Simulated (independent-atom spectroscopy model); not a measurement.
Model calculation of the refractive index n = 1 − δ + i β from Henke atomic scattering factors, independent atoms; the tables cover 30 eV to 30 keV.

The intended calculation: Tb₃Eu, density 7.855 g/cm³, photon energy 6403.8 eV.

Task: This was typed. What does the program do?

```yaml
formula: Tb3Eu
density: 7.855   # g/cm3
photon_energy: 60000   # eV
```

Result: It refuses the input: photon energy outside the tables. The typed 60000 eV is above 30 keV. The sound input gives δ = 2.916e-05 and β = 2.375e-06.
